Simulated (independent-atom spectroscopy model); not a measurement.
**X-ray reflectivity of IrO₂ / WSe₂ / Ru / TiSi₂ / Si**

Model calculation of the specular X-ray reflectivity by Parratt recursion with Névot-Croce roughness and Henke factors; no beam divergence or background; θ is the grazing angle of incidence, not 2θ. Photon energy 8047.8 eV; layers from the top.

```csv
layer,density (g/cm³),thickness (nm),roughness of its top (nm)
IrO₂,11.29,2.8,0.9
WSe₂,8.26,37.3,0.82
Ru,10.92,1.73,0.58
TiSi₂,3.93,3.73,0.5
Si,2.33,substrate,0.76
```

(θ (°), log₁₀ R): (0.070, -0.01), (0.090, -0.02), (0.110, -0.02), (0.130, -0.02), (0.150, -0.03), (0.170, -0.03), (0.190, -0.04), (0.210, -0.04), (0.230, -0.05), (0.250, -0.06), (0.270, -0.06), (0.290, -0.07), (0.310, -0.09), (0.330, -0.11), (0.350, -0.15), (0.370, -0.26), (0.390, -0.49), (0.410, -0.69), (0.430, -0.89), (0.450, -0.77), (0.470, -1.19), (0.490, -1.25), (0.510, -1.02), (0.530, -1.24), (0.550, -1.76), (0.570, -1.47), (0.590, -1.31), (0.610, -1.51), (0.630, -2.05), (0.650, -1.89), (0.670, -1.60), (0.690, -1.66), (0.710, -2.06), (0.730, -2.52), (0.750, -2.05), (0.770, -1.85), (0.790, -2.00), (0.810, -2.55), (0.830, -2.90), (0.850, -2.27), (0.870, -2.10), (0.890, -2.28), (0.910, -2.98), (0.930, -3.31), (0.950, -2.51), (0.970, -2.34), (0.990, -2.54), (1.010, -3.31), (1.030, -3.69), (1.050, -2.76), (1.070, -2.59), (1.090, -2.77), (1.110, -3.48), (1.130, -3.92), (1.150, -3.03), (1.170, -2.84), (1.190, -3.00), (1.210, -3.58), (1.230, -4.02), (1.250, -3.33)

The reflectivity stays below one half from 0.39° on. Away from its ends the grid shows 10 minima deeper than 0.02 in log₁₀ R, and log₁₀ R is -3.3 at 1.25°.
